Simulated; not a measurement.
A run. Input:

Input:
```yaml
crystal:
  lattice:
    - [-1.9794094377, 1.9794094377, 6.2555630915]
    - [1.9794094377, -1.9794094377, 6.2555630915]
    - [1.9794094377, 1.9794094377, -6.2555630915]
  atoms:
    - { symbol: La, position: [0.6482723824, 0.6482723824, 0.0] }
    - { symbol: La, position: [0.3517276176, 0.3517276176, 0.0] }
    - { symbol: Cu, position: [0.0, 0.0, 0.0] }
    - { symbol: O, position: [0.0, 0.5, 0.5] }
    - { symbol: O, position: [0.5, 0.0, 0.5] }
    - { symbol: O, position: [0.75, 0.25, 0.5] }
    - { symbol: O, position: [0.25, 0.75, 0.5] }
kpoints:
  mp_grid: { grid: [15, 15, 15] }
hamiltonian:
  xc: pbesol
  pseudopotentials: { kind: paw }
scf:
  occupations: { method: fermi_dirac, width: 0.1 }
phonons:
  method: dfpt
  response_accuracy: low
  eigenvectors: true
  rigid_motions: translations
```

Output (shortened):

```
Pseudopotential: La, paw, valence charge 11
Pseudopotential: Cu, paw, valence charge 19
Pseudopotential: O, paw, valence charge 6
Functional definition: PBEsol
Crystal: 7 atoms, lattice volume = 98.039 Å³
Basis set: ecut = 420 eV, 1937 PW (Γ), exchange–correlation on 96×96×96 points (8 copies of the dense FFT grid, shifted against one another)
Bands: 40, of which v1, the nominal top of the filled ones, is band 33 counted from 1 (32 counted from 0)
Symmetry: 16 space group operations
k-points: 512 of 3375 (irreducible under 4 space group operations, time reversal used)
SCF iter   1: F=—  HF=-21163.313540 eV  |F-HF|=—  |Δ(HF+E_count)|=         —  Δρ=1.74e-2  dr2=2.50e-1  ethr=1.77e-3  ⟨swp⟩=6.3  Hψ=79451  notcnv=0
preconditioner: auto → LDOS
SCF iter   2: F=—  HF=-21163.544191 eV  |F-HF|=—  |Δ(HF+E_count)|=   2.31e-1  Δρ=3.74e-2  dr2=1.10e0  ethr=3.84e-4  ⟨swp⟩=5.2  Hψ=50156  notcnv=0  defer=990  recentre
preconditioner: auto → Kerker (q_TF=auto, 2.548 Å⁻¹)
SCF iter   3: F=—  HF=-21163.253643 eV  |F-HF|=—  |Δ(HF+E_count)|=   2.91e-1  Δρ=2.03e-3  dr2=4.87e-3  ethr=3.84e-4  ⟨swp⟩=4.7  Hψ=44330  notcnv=0  defer=1016
SCF iter   4: F=—  HF=-21163.253324 eV  |F-HF|=—  |Δ(HF+E_count)|=   3.19e-4  Δρ=9.74e-4  dr2=1.24e-3  ethr=7.49e-6  ⟨swp⟩=2.1  Hψ=32846  notcnv=0  defer=925
SCF iter   5: F=—  HF=-21163.253118 eV  |F-HF|=—  |Δ(HF+E_count)|=   2.06e-4  Δρ=4.33e-4  dr2=4.46e-4  ethr=1.90e-6  ⟨swp⟩=2.3  Hψ=33945  notcnv=0  defer=925
SCF iter   6: F=—  HF=-21163.253068 eV  |F-HF|=—  |Δ(HF+E_count)|=   4.97e-5  Δρ=2.09e-4  dr2=1.09e-4  ethr=6.86e-7  ⟨swp⟩=2.3  Hψ=24963  notcnv=0  defer=925
SCF iter   7: F=—  HF=-21163.253049 eV  |F-HF|=—  |Δ(HF+E_count)|=   1.96e-5  Δρ=9.43e-5  dr2=1.35e-5  ethr=1.68e-7  ⟨swp⟩=2.0  Hψ=28746  notcnv=0  defer=925
SCF iter   8: F=—  HF=-21163.253046 eV  |F-HF|=—  |Δ(HF+E_count)|=   3.23e-6  Δρ=3.90e-5  dr2=3.92e-6  ethr=2.08e-8  ⟨swp⟩=2.0  Hψ=30170  notcnv=0  defer=922
SCF iter  14: F=-21163.252968 eV  HF=-21163.252968 eV  |F-HF|=1.46e-11  |Δ(HF+E_count)|=  3.64e-12  Δρ=7.22e-8  dr2=6.44e-12  ethr=1.00e-12  ⟨swp⟩=16.1  Hψ=119085  notcnv=0
SCF 1 converged in 14 iterations: F = -21163.252968 eV  dr2 = 6.44e-12
DFPT response loops at Γ: preconditioner auto → Kerker (q_TF=auto, 2.548 Å⁻¹) (partly filled bands, converged f_vac=0.012) …
SCF converged after 14 iterations
Free energy (F): -21163.252968 eV
Harris-Foulkes:  -21163.252968 eV  (|F-HF|=1.46e-11)
Internal energy: -21163.216490 eV  (E = F + TS)
E sigma→0 (E₀):  -21163.234729 eV
Entropy (-TS):   -0.036478 eV (-5.211 meV/atom)
Fermi energy:    10.785146 eV
--- Per-component energies (eV) ---
  E_band       = -426.592374
  E_kinetic    = 1384.974825
  E_local      = -7514.687707  (includes V_loc(G=0)·N_el)
  E_nonlocal   = 781.705723
  E_hartree    = 3214.801256
  E_xc         = -659.438952
  E_vxc        = -786.876870  (∫ρ·V_xc dr)
  E_paw        = -12893.119054  (= ΣΔE_a)
  E_vpaw       = -721.321051  (= ΣTr[D̂ρ^β])
  E_aug_tail   = 0.010049  (compensation charges beyond the density's cutoff)
  E_ewald      = -5478.149003
  E_core_change = 0.686373  (= ΣΔE_core)
  E_smearing   = -0.036478  (= −TS)
  E_closure    = 0.000000  (closes the sum)
  Σ components = -21163.252968   (vs F -21163.252968, Δ=0.00e0)
  [band-id]    e_kinetic+e_local+e_nonlocal+2·e_hartree+e_vxc+e_vpaw+e_augmentation_tail = -426.592519   (vs E_band -426.592374, Δ=-1.45e-4)
--- Band table (eV; the first three rows and the last of 512) ---
  k-point 0: bands = ["-101.1863", "-58.8283", "-58.8283", "-58.4759", "-19.0848", "-18.7917", "-7.4357", "-6.0838", "-5.7345", "-5.1158", "-2.9071", "-2.9071", "-2.5161", "-2.5161", "-2.3575", "-0.7024", "6.6579", "6.6579", "6.9246", "8.1309", "8.2887", …
  k-point 1: bands = ["-101.1863", "-58.8283", "-58.8283", "-58.4759", "-19.0738", "-18.7910", "-7.3903", "-6.1434", "-5.7665", "-5.2613", "-2.9441", "-2.7432", "-2.5109", "-2.4625", "-2.3393", "-0.7569", "6.5807", "6.6249", "6.9655", "8.0238", "8.1550", …
  k-point 2: bands = ["-101.1863", "-58.8283", "-58.8283", "-58.4759", "-19.0426", "-18.7893", "-7.2569", "-6.3012", "-5.8542", "-5.5935", "-3.0243", "-2.4993", "-2.3618", "-2.3417", "-2.3123", "-0.8919", "6.3547", "6.5225", "7.0531", "7.7369", "7.8670", …
  k-point 511: bands = ["-101.1862", "-58.8283", "-58.8283", "-58.4759", "-19.0254", "-18.8503", "-7.0657", "-6.5533", "-5.7881", "-5.1436", "-2.9886", "-2.9033", "-2.4409", "-2.4094", "-2.0951", "-0.8903", "6.4326", "6.4705", "7.3850", "7.5951", "7.8702", …
--- Phonons (Γ-DFPT): 9 representative perturbations + reference, on 512 of 3375 k-points (Σ response iterations 30) ---
  ASR residual: 1.404e-3 → 0.000e0 eV/Å²; symmetrization residual: 7.551e-5 eV/Å²
  ASR residual per site (eV/Å²): 2.00e-5 2.00e-5 1.40e-3 2.72e-4 2.72e-4 3.04e-5 3.04e-5
  Γ frequencies (cm⁻¹): 0.00 0.00 0.00 122.93 124.39 124.39 125.70 125.70 220.48 232.95 247.51 263.07 263.07 300.50 324.63 324.63 449.32 449.32 457.89 457.89 484.08
  non-analytic LO–TO correction: not included (Born effective charges unavailable; polar crystals: no LO–TO splitting at Γ)
```

Cost: around 70 core-minutes (rough) on shared cores.

Space group I4/mmm. The first step of the workflow began from a Materials Project structure, measured or hypothetical; the Crystallography Open Database copy checked does not list it. COD files the formula under space group No. 64, 69. Whether it is the stable phase at ambient conditions was not checked. The PBEsol relaxation kept the symmetry of its start; whether a distortion lowers the energy is not shown. The run is not spin-polarised. No Hubbard U is applied. Without spin polarisation and U, an open-shell compound can come out a false metal. As this level gives no gap, phonon frequencies hold no LO–TO term and depend on the k-mesh and smearing (Fermi–Dirac, 0.1 eV here). Spin–orbit coupling is left out wherever it is not named.

Potentials: the later of the program's two PAW sets.

The program is a plane-wave DFT code.
